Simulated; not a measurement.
Al₂O₃:
Space group R-3c, hexagonal axes (No. 167); a = 4.7588 Å, b = 4.7588 Å, c = 12.9949 Å, α = 90.00°, β = 90.00°, γ = 120.00°

```
atom  site  symmetry       x       y       z
----  ----  --------  ------  ------  ------
Al     12c        3.  0.0000  0.0000  0.1481
O      18e        .2  0.3064  0.3064  0.7500
```
(The calculation used a cell of 10 atoms; values per cell refer to that cell.)

Relaxed at zero pressure with r²SCAN (plane waves, PAW).

Q: The volume is raised by 9 % and shape and atoms relax at that volume. What pressure results, and how do the axes share the change?

A: -18.6 GPa; a 2.8 %, b 2.8 %, c 3.1 %; the energy rises by 48 meV/atom.

Q: The gap sampled on the k-mesh is 7.14 eV before. And after?

A: 6.07 eV.

Q: Give the new structure.

A: 
Space group R-3c, hexagonal axes (No. 167); a = 4.893 Å, b = 4.893 Å, c = 13.398 Å, α = 90.00°, β = 90.00°, γ = 120.00°

```csv
atom,site,symmetry,x,y,z
Al,12c,3.,0.0000,0.0000,0.1479
O,18e,.2,0.3055,0.3055,0.7500
```

The phase is kept; no other phase was compared at this pressure.

The cell was relaxed with r²SCAN under the symmetry of its start.

Potentials: the later of the program's two PAW sets.
